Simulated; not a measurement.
**Formation energy of Th₃Ir (antiAuCu3 structure)**

Level of theory: DFT, PBEsol, scalar-relativistic, no spin polarisation; plane waves to 420 eV with PAW datasets, 8×8×8 k-mesh, Gaussian smearing of 0.05 eV; PAW files: the program's generated set soft_2.

The structure was built from a prototype; whether the compound forms in it isn't claimed.

Symmetry: Pm-3m, No. 221, cubic system. Conventional cell: a = 4.678 Å, b = 4.678 Å, c = 4.678 Å, α = 90.00°, β = 90.00°, γ = 90.00°. Th (site symmetry 4/mmm) has 8 Th at 3.31 Å and 4 Ir at 3.31 Å as nearest neighbours. Around Ir (site symmetry m-3m) lie 12 Th at 3.31 Å. (Neighbours are counted to 15 % beyond the shortest distance.)

The elements were computed in their standard states with the same datasets, cutoff and functional (metals past bismuth relaxed, though not below 94.5 % of their measured volumes, the rest of the way estimated from pressure and bulk modulus). Absolute energies hang on the potentials; compare differences alone.

Energy of the relaxed cell (4 atoms, smearing extrapolated to zero): -50967.304 eV. Elements, in eV/atom: Th -13056.138, Ir -11799.036.

**Question.** What is the formation energy?

**Answer.** [-50967.304 − (3 × -13056.138 + 1 × -11799.036)] / 4 = 0.04 eV/atom, or 4 kJ per mole of atoms.

The value is for 0 K, without zero-point energy. A positive value means that this structure is unstable even against the elements at this level.

The calculation's cell holds 53 valence electrons, an odd number. Without magnetic order each band takes two, so one stays part-filled and the crystal must be a metal. (Only strong correlation, outside this picture, could make a Mott insulator of it.)

No spin–orbit coupling, a notable omission for heavy elements. A displaced or strained copy of the relaxed cell lay 2.2 meV/atom lower, so the structure isn't a true minimum at this level, unless the mesh, which matters in a metal, makes it so.

Timing: 6 of the runs behind this (PBEsol single point; inputs of 4 atoms) took 1.8 to 7.1 s of wall time each (median 1.9 s), on 4 threads (processor not recorded). The program was a development build.
